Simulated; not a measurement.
SnTe (rock salt)

```yaml
crystal:
  lattice:
    - [0.00000, 3.18559, 3.18559]
    - [3.18559, 0.00000, 3.18559]
    - [3.18559, 3.18559, 0.00000]
  atoms:
    - { symbol: Te, position: [0.00000, 0.00000, 0.00000] }
    - { symbol: Sn, position: [0.50000, 0.50000, 0.50000] }
```

Scan: atom 2 (Sn, nearest neighbour Te at 3.186 Å; its periodic images, 4.5 Å or more away, move with it) is displaced along Cartesian [111], direction (0.577, 0.577, 0.577) in Cartesian axes, by s. The other atoms stay.

Calculation: r2SCAN (plane waves to 500 eV, PAW, scalar-relativistic). k mesh 10×10×10 (Γ-centred), Fermi-Dirac smearing 0.05 eV. E stands for the smeared free energy. F∥ is the force on the atom along that direction. SnTe was relaxed with its symmetry unable to fall. Spin-orbit coupling is left out, though Te is heavy. The PAW data are the program's earlier set. ΔE is measured from the undisplaced structure.

Q: Give the computed ΔE (meV/cell) and F∥ (eV/Å) at s (Å) = -0.384, -0.192, 0.384, 0.576, 0.768, 0.960.

A: 
```json
[
 {"s (Å)": "-0.384", "ΔE (meV/cell)": "33.5", "F∥ (eV/Å)": "0.439"},
 {"s (Å)": "-0.192", "ΔE (meV/cell)": "-3.8", "F∥ (eV/Å)": "0.016"},
 {"s (Å)": "0.384", "ΔE (meV/cell)": "33.5", "F∥ (eV/Å)": "-0.439"},
 {"s (Å)": "0.576", "ΔE (meV/cell)": "183.2", "F∥ (eV/Å)": "-1.147"},
 {"s (Å)": "0.768", "ΔE (meV/cell)": "475.2", "F∥ (eV/Å)": "-1.874"},
 {"s (Å)": "0.960", "ΔE (meV/cell)": "887.6", "F∥ (eV/Å)": "-2.365"}
]
```

(A displaced cell: forces are minus the slopes of the energy, force constants its curvatures, and phonons follow from these.)
